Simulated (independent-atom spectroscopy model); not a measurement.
X-ray reflectivity of IrO₂ / Si₃N₄ / InP

Simulated: specular X-ray reflectivity by Parratt recursion with Névot-Croce roughness and Henke factors; no beam divergence or background; θ is the grazing angle of incidence, not 2θ. Photon energy 10000 eV; layers from the top.

```
layer  density (g/cm³)  thickness (nm)  roughness of its top (nm)
 IrO₂            10.88            44.3                       0.41
Si₃N₄              2.8            8.12                       0.11
  InP             4.81       substrate                       0.87
```

(θ (°), log₁₀ R): (0.070, -0.01), (0.090, -0.01), (0.110, -0.02), (0.130, -0.02), (0.150, -0.02), (0.170, -0.03), (0.190, -0.03), (0.210, -0.04), (0.230, -0.05), (0.250, -0.05), (0.270, -0.07), (0.290, -0.08), (0.310, -0.11), (0.330, -0.19), (0.350, -0.49), (0.370, -0.86), (0.390, -0.82), (0.410, -1.32), (0.430, -1.16), (0.450, -1.32), (0.470, -1.77), (0.490, -1.42), (0.510, -1.67), (0.530, -2.15), (0.550, -1.67), (0.570, -1.82), (0.590, -2.60), (0.610, -1.95), (0.630, -1.90), (0.650, -2.69), (0.670, -2.36), (0.690, -2.02), (0.710, -2.45), (0.730, -3.07), (0.750, -2.29), (0.770, -2.35), (0.790, -3.19), (0.810, -2.81), (0.830, -2.46), (0.850, -2.73), (0.870, -3.60), (0.890, -2.84), (0.910, -2.66), (0.930, -3.07), (0.950, -3.74), (0.970, -2.90), (0.990, -2.83), (1.010, -3.46), (1.030, -3.66), (1.050, -2.95)

The reflectivity stays below one half from 0.35° on. Away from its ends the grid shows 11 minima deeper than 0.02 in log₁₀ R, and log₁₀ R is -3.0 at 1.05°. Above the critical angle this step would barely resolve the fastest fringes.
